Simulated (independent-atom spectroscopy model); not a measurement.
**Te₂AuCl: ion backscattering**

Material: Te₂AuCl, density 7.743 g/cm³ (from a cell in the Crystallography Open Database). Calculated for a thin film: kinematic factor at the mean atomic weight, Rutherford cross section in the laboratory frame with L'Ecuyer screening, area = atoms × cross section. Energy loss, isotope splitting and nuclear resonances are left out, resolution is ideal, and atoms about as light as the ion give no peak.

Input settings:

```yaml
task: "rbs"
elements: ["Te", "Au", "Cl"]
counts: [2, 1, 1]
density: 7.743   # g/cm^3
ion: "Li"
ion_energy: 2.0   # MeV
scattering_angle: 160   # deg
```

Conditions: 2 MeV ⁷Li ions, scattering angle 160°.

```
energy (keV)  assignment  relative intensity  kinematic factor  cross section (b/sr)
         918          Cl                 4.4            0.4592                 0.828
        1615          Te                87.3            0.8077                  8.21
        1742          Au               100.0            0.8709                  18.8
```
